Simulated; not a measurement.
The relaxed structure here is a generated cell of NbP: the first start was made by a random draw of sites in a space group, and the end was not matched to a known phase here, so it may be hypothetical.

One stationary structure of NbP. Space group Pmmm (No. 47). Method: PBE (plane waves to 420 eV, PAW, scalar-relativistic).

```cif
data_Nb2P2
_chemical_formula_sum 'Nb2 P2'
_space_group_name_H-M_alt 'P 1'
_space_group_IT_number 1
_cell_length_a 3.11540
_cell_length_b 5.16469
_cell_length_c 5.32474
_cell_angle_alpha 90.000
_cell_angle_beta 90.000
_cell_angle_gamma 90.000
loop_
_space_group_symop_operation_xyz
  'x, y, z'
loop_
_atom_site_label
_atom_site_type_symbol
_atom_site_fract_x
_atom_site_fract_y
_atom_site_fract_z
_atom_site_occupancy
Nb1 Nb 0.00000 0.00000 0.74040 1
Nb2 Nb 0.00000 0.00000 0.25960 1
P1 P 0.50000 0.71079 0.00000 1
P2 P 0.50000 0.28921 0.00000 1
```

Volume per atom: 21.42 Å³
Band gap: zero (metallic)
Density of states at the Fermi level: about 1.00 states/eV/atom (0.05 eV Fermi–Dirac broadening, 15×9×9 k-mesh)
Shortest distances: P–P 2.18 Å; Nb–Nb 2.56 Å; Nb–P 2.56 Å
k-mesh: 15×9×9

Band energies at high-symmetry points (eV from the Fermi level; labels of this space group; no spin-orbit coupling), from −5 eV up to 1.1 eV:

```json
[
 {"point": "Γ", "energies": "-4.70 -2.74 -1.90 -1.05 -0.86 -0.80 -0.75 -0.47 -0.44"},
 {"point": "X", "energies": "-4.28 -2.76 -2.55 -2.29 -1.06 0.74"},
 {"point": "S", "energies": "-4.69 -3.70 -3.55 -2.14 -1.43 -1.12 -0.47"},
 {"point": "Y", "energies": "-4.03 -3.62 -3.19 -2.78 -2.64 -1.58 -1.20 -0.54 0.15 0.22"},
 {"point": "Z", "energies": "-1.62 -1.28 -1.12 -1.09 -0.34 -0.28 -0.09 0.41"},
 {"point": "U", "energies": "-3.88 -3.24 -2.77 -1.69 -0.24 0.14 0.28 0.73"},
 {"point": "R", "energies": "-4.15 -3.95 -3.38 -1.81 -0.95 0.03 0.12 0.54 0.80 0.95"},
 {"point": "T", "energies": "-4.42 -3.57 -3.57 -2.21 -1.07 -0.87 -0.73 -0.65 -0.54 0.02"}
]
```

No spin polarisation in the result.

The run could not lower the symmetry of its start; a shaken copy of this end point relaxes with PBE to Immm (No. 71), 0.87 eV/atom lower.
